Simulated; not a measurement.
Relaxation of a relaxed Sn cell, doubled along one cell vector, shaken by Gaussian noise of σ = 0.08 Å a coordinate; 8 atoms in the cell, which starts as P1 (No. 1), aP8; reduced cell: a = 4.6294 Å, b = 7.6267 Å, c = 8.0184 Å, α = 90.00°, β = 90.00°, γ = 90.00°. Computed with r2SCAN (plane waves to 500 eV, PAW, scalar-relativistic). Γ-centred k-mesh 4×8×5 on the run's cell, which is the hexagonal cell doubled along its first vector and not the reduced cell above (the mesh's numbers go with the doubled a, the undoubled a and the hexagonal c, in this order; coarser than for final values), Fermi–Dirac smearing 0.05 eV. This is the first round of the run.

The optimiser's lines from the output (shortened; P is positive under compression):

```
relax step   1: F+E_penalty+E_count = -48308.92837994 eV  Δ(F+E_penalty+E_count) = +0.000e0 eV  max|allowed force component| = 1.725e0 eV/Å  Δτ_max = 0.0000 Å  P = +0.537 GPa  Ω = 283.105 Å³  (11 SCF iters, dr2 threshold 1.00e-7 eV, accepted)
relax step   2: F+E_penalty+E_count = -48309.35027325 eV  Δ(F+E_penalty+E_count) = -4.219e-1 eV  max|allowed force component| = 7.823e-1 eV/Å  Δτ_max = 0.1947 Å  P = +0.418 GPa  Ω = 281.825 Å³  (9 SCF iters, dr2 threshold 8.00e-7 eV, accepted)
relax step   3: F+E_penalty+E_count = -48309.50615755 eV  Δ(F+E_penalty+E_count) = -1.559e-1 eV  max|allowed force component| = 1.925e-2 eV/Å  Δτ_max = 0.0976 Å  P = +0.028 GPa  Ω = 283.076 Å³  (8 SCF iters, dr2 threshold 8.00e-7 eV, accepted)
relax step   4: F+E_penalty+E_count = -48309.50185327 eV  Δ(F+E_penalty+E_count) = +4.304e-3 eV  max|allowed force component| = 1.218e-2 eV/Å  Δτ_max = 0.0187 Å  P = -0.039 GPa  Ω = 283.405 Å³  (8 SCF iters, dr2 threshold 1.01e-7 eV, rejected (line search))
relax step   5: F+E_penalty+E_count = -48309.50836197 eV  Δ(F+E_penalty+E_count) = -2.204e-3 eV  max|allowed force component| = 5.074e-3 eV/Å  Δτ_max = 0.0114 Å  P = +0.001 GPa  Ω = 283.237 Å³  (12 SCF iters, accepted)
relax step   6: F+E_penalty+E_count = -48309.50836460 eV  Δ(F+E_penalty+E_count) = -2.621e-6 eV  max|allowed force component| = 5.074e-3 eV/Å  Δτ_max = 0.0000 Å  P = +0.001 GPa  Ω = 283.237 Å³  stress off target by 4.96e-3 GPa  SCF on the basis re-selected at this cell (its energy is not comparable with the rows above)  (4 SCF iters)
```

From the first to the last row the energy changes by -0.07 eV/atom and the volume by 0.0 %. The last row is marked as not comparable with the walk above it, whose basis was carried along; it does compare with step 1, since both stand on a basis selected at the nominal cutoff for their own cell.

Step 4 was rejected by the optimiser.

Later rounds, restarted from the end of this one on a renewed k-mesh, logged 4 more steps and released under 0.01 eV/atom more. The final structure after all rounds: P6₃/mmc (No. 194), hP4, AFLOW prototype A_hP4_194_f (as in C); a = b = 4.629 Å, c = 7.627 Å, α = β = 90.00°, γ = 120.00°. No spin polarisation in the result.

The relaxed structure here is a generated cell of Sn: the first start was made by placing the elements on the sites of a structure type, and the end was not matched to a known phase here, so it may be hypothetical. Known forms of Sn include space group No. 141, 227.
